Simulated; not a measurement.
Relaxed Sr(GaH)2 (space group P-3m1):

```yaml
crystal:
  lattice:
    - [4.35174, 0.00000, 0.00000]
    - [-2.17587, 3.76872, 0.00000]
    - [0.00000, 0.00000, 4.57473]
  atoms:
    - { symbol: Sr, position: [0.00000, 0.00000, 0.00000] }
    - { symbol: Ga, position: [0.33333, 0.66667, 0.46554] }
    - { symbol: Ga, position: [0.66667, 0.33333, 0.53446] }
    - { symbol: H, position: [0.33333, 0.66667, 0.09533] }
    - { symbol: H, position: [0.66667, 0.33333, 0.90467] }
```

In this cell atom 1 (Sr, nearest neighbour H at 2.550 Å; its periodic images, 4.4 Å or more away, move with it) is moved by u·(1.000, 0.000, 0.000) + v·(0.000, 1.000, 0.000); the rest is frozen.

Method: PBEsol (plane waves to 420 eV, PAW, scalar-relativistic). k mesh 7×7×6 (Γ-centred), Fermi-Dirac smearing 0.05 eV. With partly filled bands, energies and forces of such displacements shift with the k mesh and the smearing. Fu and Fv are the components of the force on the atom. Sr(GaH)2 was relaxed with its symmetry unable to fall.

```
Fv (eV/Å)   u = -0.380  u = -0.190  u = 0.000  u = 0.190  u = 0.380
----------  ----------  ----------  ---------  ---------  ---------
v = -0.380           ?           ?       1.72          ?          ?
v = -0.190        0.90        0.78       0.74       0.78       0.90
v = 0.000         0.00        0.00       0.00       0.00       0.00
v = 0.190        -0.90       -0.78      -0.74      -0.78      -0.90
v = 0.380            ?           ?      -1.72          ?          ?
```

**Question.** What belongs in the gaps?

**Answer.** 
- v = -0.380, u = -0.380: 1.96
- v = -0.380, u = -0.190: 1.77
- v = -0.380, u = 0.190: 1.77
- v = -0.380, u = 0.380: 1.96
- v = 0.380, u = -0.380: -1.96
- v = 0.380, u = -0.190: -1.77
- v = 0.380, u = 0.190: -1.77
- v = 0.380, u = 0.380: -1.96

(For displaced atoms, the force is minus the slope of the energy, and its curvature is a force constant, which sets phonon frequencies.)
